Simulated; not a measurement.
A starting guess for Ir:

```xyz
2
Lattice="0.0000 2.8218 2.8218 2.8218 0.0000 2.8218 2.8218 2.8218 0.0000" Properties=species:S:1:pos:R:3 pbc="T T T"
Ir     0.0000     0.0000     0.0000
Ir     1.4109     1.4109     1.4109
```

What pressure does the unnamed program at the PBE level (PAW) find here?

-6.7 GPa.

Cell and atoms are relaxed under the start's symmetry. What changes?

The volume shrinks by 3.9 % and the energy changes by -19 meV/atom; space group Fd-3m. Structure at the end of this first relaxation, on a coarse k-mesh:
```xyz
2
Lattice="0.0000 2.7844 2.7844 2.7844 0.0000 2.7844 2.7844 2.7844 0.0000" Properties=species:S:1:pos:R:3 pbc="T T T"
Ir     0.0000     0.0000     0.0000
Ir     1.3922     1.3922     1.3922
```

The start of the workflow was typed in or built on a structure type; neither database checked (COD, Materials Project) lists it. It is not the phase usual at ambient conditions (space group No. 225). The cell was relaxed with PBE under the symmetry of its start; its stability against distortions is not shown here. No spin polarisation was allowed. Spin–orbit coupling is left out wherever it is not named.

Potentials: the earlier of the program's two PAW sets.
